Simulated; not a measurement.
According to r²SCAN in a plane-wave PAW code, BaZrS₃ in the orthorhombic phase (Pnma; Ba on 4c, Zr on 4b, S on 4c, S on 8d) relaxes to a = 7.129 Å, b = 10.026 Å, c = 7.039 Å. Zr has 6 nearest neighbours from 2.55 Å (octahedral). Against the elements it lies at -207 kJ/mol-atom, with no fitted shifts.

It is gapped at this level: 1.36 eV (direct). The valence maximum lies at Γ and the conduction minimum at Γ. HSE06 on the same cell gives 1.82 eV. Gap from r²SCAN with spin–orbit coupling: 1.31 eV. Electrons at the band edge weigh 0.23, 0.37, 0.44 mₑ (principal values). The hole mass is 0.21, 0.63, 0.80 mₑ (principal values).

An equation-of-state fit gives a bulk modulus of 75.7 GPa. The elastic constants imply a Debye temperature near 330 K. Without the LO–TO term the highest mode at Γ lies at 12.64 THz. Bader charges are Ba +1.54, Zr +2.22, S -1.25 e.

The cell was relaxed with r²SCAN under the symmetry of its start. The run is not spin-polarised. The references are the lowest solids computed at this level, not always the standard phases. Scalar-relativistic: spin–orbit coupling is off unless named, which matters more the heavier the elements.

Potentials: the later of the program's two PAW sets.
